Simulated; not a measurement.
A distorted cell of YPd$_{2}$Si$_{2}$ (space group I4/mmm):

```
CELL_PARAMETERS angstrom
     -2.07704     2.07704     4.98975
      2.07704    -2.07704     4.98975
      2.07704     2.07704    -4.98975
ATOMIC_POSITIONS crystal
  Y  0.00000 0.00000 0.00000
  Si 0.61681 0.61681 0.00000
  Si 0.42528 0.42528 0.00000
  Pd 0.75000 0.25000 0.50000
  Pd 0.25000 0.75000 0.50000
```

All values below come from PBE (plane waves to 420 eV, PAW, scalar-relativistic). k mesh 13×13×13 (Γ-centred), Fermi-Dirac smearing 0.05 eV. Energies are smeared free energies. Compression counts positive. With partly filled bands, energies and forces of such displacements shift with the k mesh and the smearing. YPd2Si2 is run without spin polarisation. YPd2Si2 was relaxed with its symmetry unable to fall.

Task: What forces act on the atoms (eV/Å, Cartesian)?

Result: 
| atom | Fx | Fy | Fz |
|---|---|---|---|
| Y1 | 0.000 | 0.000 | 0.342 |
| Si2 | 0.000 | 0.000 | 7.961 |
| Si3 | 0.000 | 0.000 | -9.842 |
| Pd4 | 0.000 | 0.000 | 0.769 |
| Pd5 | 0.000 | 0.000 | 0.769 |

Task: Give the stress tensor in GPa and the pressure.

Result: 
```
   -4.1      0.0      0.0
    0.0     -4.1      0.0
    0.0      0.0     24.5
```
The pressure, a third of the trace, is 5.4 GPa.

Task: In it atom 3 sits (0.000, 0.000, 0.420) Å away from its relaxed site. What is its energy relative to the relaxed cell?

Result: 1655 meV/cell.

(For displaced atoms, the force is minus the slope of the energy, and its curvature is a force constant, which sets phonon frequencies.)
